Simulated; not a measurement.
NaCl (CsCl type, Pm-3m), DFT-PBEsol with PAW potentials, all energies at zero smearing, with the estimated change up to a 700 eV cutoff added, with one set of potentials and settings (totals compare only within such a set). Cell of 2 atoms (1 Na, 1 Cl): -2540.019 eV.

```
element                reference phase  E (eV/atom)
-------  -----------------------------  -----------
Na       P6_3/mmc, 2 atoms in the cell   -1475.8698
Cl           Cmce, 4 atoms in the cell   -1060.8120
```

Formation energy per atom, worked out: (-2540.019 − 1×(-1475.8698) − 1×(-1060.8120))/2 = -1.668 eV/atom (-161 kJ per mol of atoms), at 0 K, without zero-point energy or fitted corrections.

This is a known high-pressure phase of the composition, computed here at zero pressure and temperature. Symmetry was held in the PBEsol relaxation. At this level the phase is dynamically unstable (imaginary phonons). The references are the lowest solids computed at this level, not always the standard phases (solids in place of the gases).

Potentials: the earlier of the program's two PAW sets. The files were generated under PBE; for other functionals the program regenerates the frozen cores, and for LDA and PBEsol the local potential too.
